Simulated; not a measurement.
Monolayer Ta$_{2}$CF$_{2}$ (M2XT2 MXene (fcc sites)-type, P-3m1 in the vacuum cell, 5 atoms) under equal strain ε along x and y, atoms relaxed, PBE (plane waves, PAW). Strained cells keep size and symmetry, so buckling is not allowed; words on stability below refer to the unstrained layer.

| ε (%) | tension xx (N/m) |
|---|---|
| -4 | -10.36 |
| -2 | -4.75 |
| 0 | -0.01 |
| 2 | ? |
| 4 | 4.61 |

Problem. Fit the shown tensions and predict the withheld one.

Solution. A parabola gives σ = -0.13 + 188.1ε + (-1727)ε² N/m, whose slope estimates C11 + C12. At ε = 0.02 that is 2.94 N/m. The run itself gave 3.34 N/m.

The layer was typed in or built on a layer type; whether it exists free-standing was not checked. The PBE relaxation kept the symmetry of its start; whether a distortion lowers the energy is not shown. The run is not spin-polarised. Spin–orbit coupling is left out wherever it is not named.

Potentials: the later of the program's two PAW sets.
